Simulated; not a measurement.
Pt (fcc (Cu type)), relaxed and computed with several functionals (plane waves, PAW).

```tsv
functional	a (Å)
PBEsol	3.918
r²SCAN+D4	3.929
LDA	3.894
PBE	[?]
PBE+D3(BJ)	3.928
r²SCAN	3.940
```

Task: Complete the blanks.

Result: 
- PBE, a (Å): 3.970

All cells were relaxed under the symmetry of their starts (and spin orders); stability against distortions was not tested throughout. Rows with no word on spin ran without spin polarisation. Scalar-relativistic: spin–orbit coupling is off unless named, which matters more the heavier the elements.

Potentials: the earlier of the program's two PAW sets. The files were generated under PBE; for other functionals the program regenerates the frozen cores, and for LDA and PBEsol the local potential too.

The program is a plane-wave DFT code.
